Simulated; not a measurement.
The slice is one period of a {100} plane through atoms; its size isn't given.

The numbers are results of PBEsol (plane waves to 420 eV, PAW, scalar-relativistic), not measurements. Inside the PAW spheres the values are not all-electron values, and peaks at nuclei hang on which shells count as valence.

```
|77666544321100000000011234456667|
|66666543321100000000011233456666|
|66665543321100000000011233455666|
|66655443221110000000111223445566|
|55554433221111111111111223344555|
|44444332211111111111111122334444|
|44333322211122222222211122233334|
|33332222112223344433222112222333|
|22222211122334555554332211122222|
|11111111223455666665543221111111|
|11111111234556777776554321111111|
|00001112235567788877655322111000|
|00000112345678889888765432110000|
|00000112356778999998776532110000|
|00000112456788999998876542110000|
|00000112456789999999876542110000|
|00000112456788999998876542110000|
|00000112356778999998776532110000|
|00000112345678889888765432110000|
|00001112235567788877655322111000|
|11111111234556777776554321111111|
|11111111223455666665543221111111|
|22222211122334555554332211122222|
|33332222112223344433222112222333|
|44333322211122222222211122233334|
|44444332211111111111111122334444|
|55554433221111111111111223344555|
|66655443221110000000111223445566|
|66665543321100000000011233455666|
|66666543321100000000011233456666|
|77666544321100000000011234456667|
|77666544321100000000011234456667|
```
Scale: ten equal steps from -0.82 (start of '0') to 1.55 (end of '9'), in the order '0123456789'. Values: log₁₀ of the valence density in e/Å³. The map has 32 points along u (one character each, u = 0 at the left) and 32 along v (v = 0 in the bottom row). The scale is logarithmic, as a density can span decades between atoms and voids.

```
|xxxxx99997532100000123579999xxxx|
|xxxx9999875310000000135789999xxx|
|xxxx9999864210000000124689999xxx|
|xx99999975210000000001257999999x|
|99999997531000000000001357999999|
|99999986310000000000000136899999|
|99999763100000111110000013679999|
|99887531000011222221100001357889|
|77765310000123344433210000135677|
|65542100001234555554321000012455|
|33321000012345667665432100001233|
|221100001234567xxx76543210000112|
|1100000013456xxxxxxx654310000001|
|0000000123567xxxxxxx765321000000|
|000000012457xxxxxxxxx75421000000|
|000000012457xxxxxxxxx75421000000|
|000000012457xxxxxxxxx75421000000|
|0000000123567xxxxxxx765321000000|
|1100000013456xxxxxxx654310000001|
|221100001234567xxx76543210000112|
|33321000012345667665432100001233|
|65542100001234555554321000012455|
|77765310000123344433210000135677|
|99887531000011222221100001357889|
|99999763100000111110000013679999|
|99999986310000000000000136899999|
|99999997531000000000001357999999|
|xx99999975210000000001257999999x|
|xxxx9999864210000000124689999xxx|
|xxxx9999875310000000135789999xxx|
|xxxxx99997532100000123579999xxxx|
|xxxxx99997632100000123679999xxxx|
```
Scale: ten equal steps from 0.10 (start of '0') to 0.82 (end of '9'), in the order '0123456789'. Values: electron localisation function (ELF). The map has 32 points along u (one character each, u = 0 at the left) and 32 along v (v = 0 in the bottom row). Points within 0.4 Å of a nucleus are blanked (x), as the pseudised field means little there.

Which relaxed crystal do these maps come from?
A. FeO (rock salt)
B. hypothetical FeGe (rock salt)
C. hypothetical ZrSi (rock salt)
D. MnO (rock salt)

A, FeO (rock salt). Atoms on the slice: O at (0.00, 0.00); Fe at (0.50, 0.50)

All were relaxed with their symmetry unable to fall. FeGe was placed on the rocksalt prototype; in this space group it isn't among the measured cells at hand, so it is a hypothetical phase, unless it forms under other conditions; the measured ambient cells at hand have space group No. 198. FeO is run spin-polarised and with no Hubbard U; the real compound is an antiferromagnetic insulator, a state that this run doesn't describe. MnO is run spin-polarised and with no Hubbard U; the real compound is an antiferromagnetic insulator, a state that this run doesn't describe. Relaxed FeGe ends ferromagnetic. Relaxed FeO ends ferromagnetic. Relaxed MnO ends ferromagnetic. ZrSi is run without spin polarisation. ZrSi was placed on the rocksalt prototype; in this space group it isn't among the measured cells at hand, so it is a hypothetical phase, unless it forms under other conditions. Other magnetic orders were not checked, so this need not be the ground state. (This holds for the magnetic or f-shell members.)
